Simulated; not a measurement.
One crystal and one scan (energy over volume and axial ratio) at two levels, r2SCAN+rVV10 (plane waves to 500 eV, PAW, scalar-relativistic) and PBE-D3(BJ) (plane waves to 420 eV, PAW, scalar-relativistic), each from its own relaxed cell and on its own mesh. The cell shown is that of r2SCAN+rVV10.

TaS₂ (CdI2 type)

```
CELL_PARAMETERS angstrom
      3.36644     0.00000     0.00000
     -1.68322     2.91543     0.00000
      0.00000     0.00000     5.95434
ATOMIC_POSITIONS crystal
  Ta 0.00000 0.00000 0.00000
  S  0.33333 0.66667 0.25511
  S  0.66667 0.33333 0.74489
```

Grid over V/V₀ and (c/a)/(c/a)₀, subscript 0 meaning the relaxed cell; the conventional c axis lies along z; no internal relaxation.

E stands for the smeared free energy. Spin-orbit coupling is left out, though Ta is heavy. TaS2 is run without spin polarisation. TaS2 was relaxed with its symmetry unable to fall. As the atoms are clamped, bonds stretch with the cell, which overstates energies and stresses. With partly filled bands, the response to shear is sensitive to the k mesh, so small differences along c/a are uncertain. Percentages come from the unrounded values. Both scans cover V/V₀ from 0.960 to 1.040 and (c/a)/(c/a)₀ from 0.960 to 1.040.

Results of r2SCAN+rVV10:

- Lattice constant a (Å): 3.366
- Lattice constant c (Å): 5.954
- Relaxed volume (Å³/atom): 19.48
- Modulus against c/a change at fixed volume, (3/4V)·∂²E/∂(ln c/a)² (fit, atoms clamped) (GPa): 58

Task: Estimate the PBE-D3(BJ) values.

Result: 
```
quantity                                                                                      PBE-D3(BJ)  r2SCAN+rVV10 − PBE-D3(BJ)
--------------------------------------------------------------------------------------------  ----------  -------------------------
Lattice constant a (Å)                                                                             3.329            +0.037 (+1.1 %)
Lattice constant c (Å)                                                                             5.785            +0.169 (+2.9 %)
Relaxed volume (Å³/atom)                                                                           18.51             +0.97 (+5.3 %)
Modulus against c/a change at fixed volume, (3/4V)·∂²E/∂(ln c/a)² (fit, atoms clamped) (GPa)          62                  -4 (-6 %)
```

r2SCAN+rVV10 gives the higher value for: lattice constant a; lattice constant c; relaxed volume. r2SCAN+rVV10 gives the lower value for: modulus against c/a change at fixed volume. Neither level is exact: the differences show how much the result hangs on the functional.

(A scan under strain: stresses follow from slopes of the energy per volume, elastic moduli from its curvatures.)
